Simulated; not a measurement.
## CmRe (NaTl-type structure)

Computed with an electronic-structure code (plane waves, PAW, 420 eV cutoff): PBEsol, scalar-relativistic, collinear spin, 8×8×8 k-mesh, Gaussian smearing of 0.05 eV. The datasets are the program's generated set soft_2.

```cif
data_structure
_symmetry_space_group_name_H-M 'Fd-3m:1'
_symmetry_Int_Tables_number 227
_cell_length_a 6.9645
_cell_length_b 6.9645
_cell_length_c 6.9645
_cell_angle_alpha 90.000
_cell_angle_beta 90.000
_cell_angle_gamma 90.000
_cell_volume 337.81
loop_
_atom_site_label
_atom_site_type_symbol
_atom_site_symmetry_multiplicity
_atom_site_Wyckoff_symbol
_atom_site_fract_x
_atom_site_fract_y
_atom_site_fract_z
_atom_site_occupancy
Cm1 Cm 8 a 0.25000 0.25000 0.25000 1
Re1 Re 8 b 0.00000 0.00000 0.50000 1
```

The start was a prototype's sites filled with these elements, not a measured cell.

Magnetic state: ferromagnetic, site spin moments Cm 6.53; Re -0.17 μB.

The pressure at this geometry is -14.9 GPa.

**Question.** Which orbitals carry the states at the Fermi level, and how many states are there?

**Answer.** Within 0.1 eV of it: Re 5d 47 %, Cm 6d 30 %, Cm 5f 16 % (shares among the projected shells; no valence p shell of Re is among them; no valence p shell of Cm is among them). The density of states at the Fermi level is about 5.4 states/eV per cell, averaged over 0.3 eV.

Density of states (tetrahedra, averaged over 0.5 eV; states/eV per cell of 4 atoms; energy in eV from the Fermi level; projections on Löwdin-orthogonalised atomic orbitals, summed over sites):

| E | total | Cm 5f up | Cm 5f down | Re 5d up | Re 5d down | Cm 6d up |
| --- | --- | --- | --- | --- | --- | --- |
| -5.60 | 0.3 | 0.0 | 0.0 | 0.0 | 0.0 | 0.0 |
| -5.10 | 0.5 | 0.0 | 0.0 | 0.0 | 0.0 | 0.0 |
| -4.60 | 1.2 | 0.0 | 0.0 | 0.1 | 0.0 | 0.2 |
| -4.10 | 2.7 | 0.1 | 0.0 | 0.3 | 0.3 | 0.6 |
| -3.60 | 2.6 | 0.2 | 0.0 | 0.6 | 0.4 | 0.4 |
| -3.10 | 6.9 | 2.4 | 0.0 | 1.8 | 0.9 | 0.7 |
| -2.60 | 14.4 | 9.7 | 0.1 | 1.1 | 1.9 | 0.6 |
| -2.10 | 17.1 | 11.2 | 0.2 | 1.0 | 3.1 | 0.6 |
| -1.60 | 7.3 | 2.4 | 0.1 | 2.0 | 1.5 | 0.6 |
| -1.10 | 4.3 | 0.8 | 0.1 | 1.5 | 1.0 | 0.4 |
| -0.60 | 6.0 | 0.4 | 0.3 | 1.7 | 1.6 | 0.8 |
| -0.10 | 5.6 | 0.2 | 0.6 | 1.3 | 1.4 | 0.7 |
| 0.40 | 6.3 | 0.1 | 1.8 | 1.1 | 1.4 | 0.7 |
| 0.90 | 8.7 | 0.1 | 5.6 | 0.9 | 1.0 | 0.4 |
| 1.40 | 10.9 | 0.1 | 6.2 | 2.4 | 0.7 | 0.7 |
| 1.90 | 12.2 | 0.0 | 9.7 | 0.4 | 1.2 | 0.4 |
| 2.40 | 3.9 | 0.0 | 2.1 | 0.1 | 0.7 | 0.1 |
| 2.90 | 2.2 | 0.0 | 0.2 | 0.4 | 0.1 | 0.9 |
| 3.40 | 2.2 | 0.0 | 0.0 | 0.6 | 0.0 | 1.1 |
| 3.90 | 3.4 | 0.0 | 0.1 | 0.7 | 0.3 | 1.0 |
| 4.40 | 3.4 | 0.0 | 0.2 | 0.4 | 0.5 | 0.7 |
| 4.90 | 4.4 | 0.0 | 0.1 | 0.5 | 0.6 | 1.4 |

Without a U the 5f levels of Cm lie too near the Fermi level, so their share of the states there, and what hangs on it, is overstated. These numbers lack spin–orbit coupling. The run wasn't fully tested for a lower electronic state. The program found that the saved state from which it went on wasn't the lowest. Site moments are of spin, integrated over atomic spheres. No antiparallel order was tried.

Time and hardware: the run behind this (4 atoms in its input, 2 SCF iterations) needed 27 s on 4 threads (processor not recorded). The program was a development build.
